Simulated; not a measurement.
ZrMo (rock salt), relaxed with PBE (plane waves, PAW): a = b = c = 5.496 Å, α = β = γ = 90.00°.

```
Quantity              Result
--------------------  ------
ΔH_f (eV/atom)          0.97
B₀ by P(V) fit (GPa)     116
```

Question: The same phase is relaxed and computed with PBEsol in the same code. What are the cell and these values now?

Answer: a = 5.4216 Å, b = 5.4216 Å, c = 5.4216 Å, α = 90.00°, β = 90.00°, γ = 90.00°.

ΔH_f (eV/atom): 1.01
B₀ by P(V) fit (GPa): 126

Typed or built starts, not in the databases checked: ZrMo, rock salt. Unstable at this level: ZrMo, rock salt with PBEsol. All cells were relaxed under the symmetry of their starts (and spin orders); stability against distortions was not tested throughout. Named crystals with no word on spin ran without spin polarisation. Scalar-relativistic: spin–orbit coupling is off unless named, which matters more the heavier the elements.

Potentials: the earlier of the program's two PAW sets. The files were generated under PBE; for other functionals the program regenerates the frozen cores, and for LDA and PBEsol the local potential too.

The program is a plane-wave DFT code.

Formation energies count from the lowest solids of the elements computed at the same level, not from gases.
